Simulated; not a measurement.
Starting cell, HfSi2 (C49 type, space group Cmcm):

```yaml
crystal:
  lattice:
    - [1.82513, -7.17483, 0.00000]
    - [1.82513, 7.17483, 0.00000]
    - [0.00000, 0.00000, 3.63523]
  atoms:
    - { symbol: Si, position: [0.94476, 0.05524, 0.75000] }
    - { symbol: Si, position: [0.05524, 0.94476, 0.25000] }
    - { symbol: Si, position: [0.24986, 0.75014, 0.75000] }
    - { symbol: Si, position: [0.75014, 0.24986, 0.25000] }
    - { symbol: Hf, position: [0.60474, 0.39526, 0.75000] }
    - { symbol: Hf, position: [0.39526, 0.60474, 0.25000] }
```

In each cell atom 6 (Hf, nearest neighbour Si at 2.672 Å; its periodic images, 3.6 Å or more away, move with it) moves by s·(1.000, 0.000, 0.000) (along Cartesian x), the rest being held.

These are PBEsol (plane waves to 420 eV, PAW, scalar-relativistic) values and carry that method's errors. k mesh 11×11×10 (Γ-centred), Fermi-Dirac smearing 0.05 eV. Energies are smeared free energies. With partly filled bands, energies and forces of such displacements shift with the k mesh and the smearing. HfSi2 is run without spin polarisation. HfSi2 was relaxed with its symmetry unable to fall. Relaxed HfSi2 has the space group of a phase filed in the COD or a table of measured cells, and wasn't matched to it further. Spin-orbit coupling is left out, though Hf is heavy. The zero of ΔE is the undisplaced structure. The last digit holds for this mesh only.

| s (Å) | ΔE (meV/cell) |
|---|---|
| -0.800 | withheld |
| -0.640 | 2854.0 |
| -0.480 | 1595.9 |
| -0.320 | 706.7 |
| -0.160 | 175.8 |
| 0.000 | 0.0 |
| 0.160 | 175.8 |
| 0.320 | 706.7 |
| 0.480 | 1595.9 |
| 0.640 | 2854.0 |
| 0.800 | withheld |

### Question
Fit an even polynomial form (powers 2, 4, 6) to the given rows and predict ΔE at s = -0.800.

### Answer
Least squares on the 9 given rows: ΔE = (6878)·s² + (201.8)·s⁴ + (40.85)·s⁶, in meV/cell with s in Å; root-mean-square residual 0.23 meV/cell. At -0.800 the fit gives 4495.3 meV/cell; the calculation gives 4460.7 meV/cell, so the extrapolation is off by 34.6 (+0.8 %). The quadratic term alone would give 4401.9 meV/cell.

(A displaced cell: forces are minus the slopes of the energy, force constants its curvatures, and phonons follow from these.)
